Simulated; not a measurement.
With the unnamed program at the PBEsol level (PAW), BeO in the hexagonal phase (P6_3mc; Pearson symbol hP12) relaxes to a = 2.688 Å, c = 13.147 Å. Be on 2a has 4 nearest neighbours from 1.64 Å (tetrahedral); Be on 2b has 4 nearest neighbours from 1.64 Å (tetrahedral); Be on 2b has 4 nearest neighbours from 1.64 Å (tetrahedral); O on 2a has 4 nearest neighbours from 1.64 Å (tetrahedral). Its formation energy from the elements is -2.78 eV/atom, with no fitted shifts.

It is gapped at this level: 7.29 eV (indirect). The valence maximum lies at Γ and the conduction minimum at M (3 equivalent valleys). HSE06 on the same cell gives 9.28 eV. The electron mass is 0.45, 0.71, 0.98 mₑ (principal values). The hole mass is 0.37, 3.2, 3.2 mₑ (principal values).

An equation-of-state fit gives a bulk modulus of 217 GPa. The relaxed-ion elastic constants in GPa are C11 = 438, C12 = 134, C13 = 80.1, C33 = 493, C44 = 135. The elastic constants imply a Debye temperature near 1240 K. Perturbation theory gives ε∞ = 3.13 (xx = yy), 3.15 (zz). Letting the ions move raises it to ε0 = 6.96 (xx = yy), 7.22 (zz). Born charges are Be +1.79 to +1.81, O -1.80 e. Without the LO–TO term the highest mode at Γ lies at 1048 cm⁻¹.

The cell is a constructed one: a structure type filled with these elements. Its sites differ from those of the usual phase in this space group: another stacking or structure type. Symmetry was held in the PBEsol relaxation; of distortions, only those at the zone centre were tested. The references are the lowest solids computed at this level, not always the standard phases (solids in place of the gases).

Potentials: the later of the program's two PAW sets.
